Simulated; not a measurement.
NiGe:
```yaml
crystal:
  lattice:
    - [2.92916, 0.00000, 0.00000]
    - [0.00000, 2.92916, 0.00000]
    - [0.00000, 0.00000, 2.92916]
  atoms:
    - { symbol: Ni, position: [0.00000, 0.00000, 0.00000] }
    - { symbol: Ge, position: [0.50000, 0.50000, 0.50000] }
```

This is the PBEsol-relaxed structure.

Q: All from the unnamed program at the PBEsol level (PAW), unless another level is named. Estimate the electronic character.

A: metallic (no gap).

Q: What about the density of states at the Fermi level?

A: 0.49 states/eV per atom (mean over ±0.08 eV).

Q: Next, the formation energy from the elements (no fitted shifts)?

A: -121 meV/atom.

Q: Predict the gap with spin–orbit coupling.

A: none (metallic).

Space group Pm-3m (CsCl type). A made-up cell: these elements were put on the sites of a structure type; neither database checked (COD, Materials Project) lists it. COD files the formula under space group No. 62, so this cell is another polymorph or a model. Its standing as an ambient phase is unchecked. Symmetry was held in the PBEsol relaxation; of distortions, only those at the zone centre were tested. The workflow began spin-polarised and lost its moments. The references are the lowest solids computed at this level, not always the standard phases. Scalar-relativistic: spin–orbit coupling is off unless named, which matters more the heavier the elements.

Potentials: the earlier of the program's two PAW sets. The files were generated under PBE; for other functionals the program regenerates the frozen cores, and for LDA and PBEsol the local potential too.
